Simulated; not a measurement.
ScHg, DFT, PBE, PAW with the program's default frozen-core files, scalar-relativistic, run on 1 thread of Arm Neoverse V1 on a shared host.

The cell is COD entry 1522352, as deposited and not checked against the literature; nothing was relaxed. The listed cell was then made from it by scaling, straining or moving an atom.

Command: `dft run input.yaml --threads 1 --pin off --max-ram 2048MiB --backend cpu --events-out ev --progress --plain --runs-dir out`

```yaml
crystal:
  lattice:
    - [3.48, -0.0348, 0.0]
    - [-0.0348, 3.48, 0.0]
    - [0.0, 0.0, 3.48]
  atoms:
    - { symbol: Sc, position: [0.5, 0.5, 0.5] }
    - { symbol: Hg, position: [0.0, 0.0, 0.0] }
kpoints:
  mp_grid: { grid: [12, 12, 12] }
scf:
  occupations: { method: fermi_dirac, width: 0.08 }
hamiltonian:
  xc: pbe
  pseudopotentials: { kind: paw }
output:
  forces: true
  stress: true
  eigenvalues: true
  efg: { contact_densities: true }
```

Task: How large is the problem that the program sets up?

Result: 301 irreducible k-points, 815 plane waves at Γ, 20 bands.

Task: About how long does it take, and how much memory does it use?

Result: 12 s of wall time for 6 SCF iterations, with a peak of 0.51 GiB. Times on shared machines scatter by tens of per cent.

Task: And the same cell and mesh by LAPW (all electrons), asked for forces, stress, eigenvalues, on the same hardware?

Result: 78 s, peak memory 0.99 GiB.

Task: And the same cell and mesh by crystal-made all-electron datasets, asked for forces, stress, eigenvalues, efg, on the same hardware?

Result: 39 s, peak memory 0.86 GiB.
